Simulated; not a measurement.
KCr3O8:
```
CELL_PARAMETERS angstrom
      4.30766     2.70676     0.00000
     -4.30766     2.70676     0.00000
     -0.55190     0.00000     7.60608
ATOMIC_POSITIONS crystal
  K  0.00000 0.00000 0.00000
  Cr 0.00000 0.00000 0.50000
  Cr 0.36802 0.63198 0.70459
  Cr 0.63198 0.36802 0.29541
  O  0.21680 0.78320 0.55989
  O  0.78320 0.21680 0.44011
  O  0.68487 0.31513 0.09859
  O  0.31513 0.68487 0.90141
  O  0.77912 0.72916 0.32266
  O  0.22088 0.27084 0.67734
  O  0.72916 0.77912 0.67734
  O  0.27084 0.22088 0.32266
```
The run started spin-polarised and ended ferromagnetic, with a net moment of -3.0 μB per cell, so ↓ is the majority spin.

Relaxed with PBEsol. Special points in fractions of this cell's reciprocal vectors: Γ (0.000, 0.000, 0.000); C (0.349, 0.349, 0.000); C2 (-0.349, 0.651, 0.000); Y2 (-0.500, 0.500, 0.000); M2 (-0.500, 0.500, 0.500); D (-0.341, 0.659, 0.500); D2 (0.341, 0.341, 0.500); A (0.000, 0.000, 0.500); L2 (0.000, 0.500, 0.500); V2 (0.000, 0.500, 0.000).

List the band energies nearest the valence-band maximum at these points for PBEsol (plane waves, PAW).

In eV from the valence-band maximum; about four levels below and three above (degenerate sets whole), none deeper than 8.9 eV; points with the same levels are listed once.

```tsv
k	below	above
Γ ↑	-2.42 -2.28 -1.95 -1.75	0.29 0.57 1.24
C ↑	-2.65 -2.21 -2.16 -1.91	0.82 0.90 1.30
Y2 ↑	-2.37 -2.21 -2.17 -1.79	0.84 1.05 1.10
M2 ↑	-2.27 -2.26 -2.16 -1.92	0.80 1.11 1.20
D ↑	-2.54 -2.23 -2.22 -2.02	0.78 1.02 1.34 1.34
A ↑	-2.39 -2.23 -1.98 -1.65	0.36 0.65 1.19
L2 ↑	-2.43 -2.37 -2.14 -2.14	0.55 1.30 1.41
V2 ↑	-2.42 -2.38 -2.13 -2.07	0.52 1.40 1.43
Γ ↓	-1.86 -1.12 -0.64 -0.38	0.82 1.02 1.12
C ↓	-1.96 -0.53 -0.40 -0.15	0.75 1.21 1.25
Y2 ↓	-1.89 -0.54 -0.29 -0.23	0.85 1.03 1.10
M2 ↓	-2.02 -0.50 -0.30 -0.21	0.98 0.98 1.00
D ↓	-2.07 -0.55 -0.34 -0.11	0.81 1.08 1.28
A ↓	-1.73 -1.07 -0.61 -0.38	0.85 0.97 1.21
L2 ↓	-2.17 -0.90 -0.39 0.00	0.98 1.09 1.26
V2 ↓	-2.11 -0.91 -0.41 -0.01	0.95 1.19 1.25
```

Space group C2/m. The workflow started from a Materials Project entry (that database holds measured and hypothetical structures alike); the Crystallography Open Database files this formula in space group No. 12, but the cells were not matched. Its standing as an ambient phase is unchecked. The PBEsol relaxation kept the symmetry of its start; of distortions, only those at the zone centre were tested. The final state is ferromagnetic, chosen from 2 collinear starts compared on coarse meshes (ties went to the first, and starts can fall back to one state), not a proven ground state. No Hubbard U is applied. Point labels follow the cell and symmetry of the run.

Potentials: the earlier of the program's two PAW sets. The files were generated under PBE; for other functionals the program regenerates the frozen cores, and for LDA and PBEsol the local potential too.
